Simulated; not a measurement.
Ta₂O₅:
```cif
data_O5Ta2
_chemical_formula_sum 'Ta2 O5'
_space_group_name_H-M_alt 'Pmmm'
_space_group_IT_number 47
_space_group_name_Hall '-P 2 2'
_cell_length_a 3.66538
_cell_length_b 3.85670
_cell_length_c 6.45478
_cell_angle_alpha 90.000
_cell_angle_beta 90.000
_cell_angle_gamma 90.000
loop_
_atom_site_label
_atom_site_type_symbol
_atom_site_symmetry_multiplicity
_atom_site_Wyckoff_symbol
_atom_site_fract_x
_atom_site_fract_y
_atom_site_fract_z
_atom_site_occupancy
Ta1 Ta 1 d 0.50000 0.00000 0.50000 1
Ta2 Ta 1 a 0.00000 0.00000 0.00000 1
O1 O 1 h 0.50000 0.50000 0.50000 1
O2 O 2 q 0.00000 0.00000 0.32034 1
O3 O 1 e 0.00000 0.50000 0.00000 1
O4 O 1 b 0.50000 0.00000 0.00000 1
```

This is the r²SCAN-relaxed structure.

### Question
All from DFT-r²SCAN with PAW potentials, unless another level is named. Predict the smallest direct gap on the standard path.

### Answer
0.94 eV.

### Question
And the fundamental gap, direct or not, with spin–orbit coupling?

### Answer
0.56 eV, indirect (0.65 eV without spin–orbit coupling). The smallest direct gap on the path with spin–orbit coupling is 0.93 eV.

### Question
What about the formation energy from the elements (no fitted shifts)?

### Answer
-2.73 eV/atom.

The first step of the workflow began from a Materials Project structure, measured or hypothetical; the Crystallography Open Database copy checked does not list it. COD files the formula under space group No. 49. Its standing as an ambient phase is unchecked. Symmetry was held in the r²SCAN relaxation. At this level the phase is dynamically unstable (imaginary phonons). No spin polarisation was allowed. The references are the lowest solids computed at this level, not always the standard phases (solids in place of the gases). Spin–orbit coupling is left out wherever it is not named.

Potentials: the earlier of the program's two PAW sets. The files were generated under PBE; for other functionals the program regenerates the frozen cores, and for LDA and PBEsol the local potential too.
